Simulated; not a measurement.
Given:

TiO:
```cif
data_O4Ti4
_chemical_formula_sum 'Ti4 O4'
_space_group_name_H-M_alt 'Fm-3m'
_space_group_IT_number 225
_space_group_name_Hall '-F 4 2 3'
_cell_length_a 4.22374
_cell_length_b 4.22374
_cell_length_c 4.22374
_cell_angle_alpha 90.000
_cell_angle_beta 90.000
_cell_angle_gamma 90.000
loop_
_atom_site_label
_atom_site_type_symbol
_atom_site_symmetry_multiplicity
_atom_site_Wyckoff_symbol
_atom_site_fract_x
_atom_site_fract_y
_atom_site_fract_z
_atom_site_occupancy
Ti1 Ti 4 a 0.00000 0.00000 0.00000 1
O1 O 4 b 0.50000 0.50000 0.50000 1
```
(The calculation used a cell of 2 atoms; values per cell refer to that cell.)

This is the PBEsol-relaxed structure.

All from PBEsol in a plane-wave PAW code, unless another level is named. Estimate the highest zone-centre frequency.

411 cm^-1.

What about the bulk modulus (Birch–Murnaghan fit)?

248 GPa.

Next, the elastic constants (relaxed ions, GPa)?

C11 = 572, C12 = 86.6, C44 = 20.0.

The workflow started from an entry of the Crystallography Open Database (COD), which files this formula under 2 space groups. Its standing as an ambient phase is unchecked. The PBEsol relaxation kept the symmetry of its start; of distortions, only those at the zone centre were tested. The run is not spin-polarised. Without spin polarisation and U, an open-shell compound can come out a false metal. As this level gives no gap, shear constants depend on the k-mesh and smearing (Fermi–Dirac, 0.1 eV here). As this level gives no gap, phonon frequencies hold no LO–TO term and depend on the k-mesh and smearing (Fermi–Dirac, 0.1 eV here).

Potentials: the later of the program's two PAW sets.
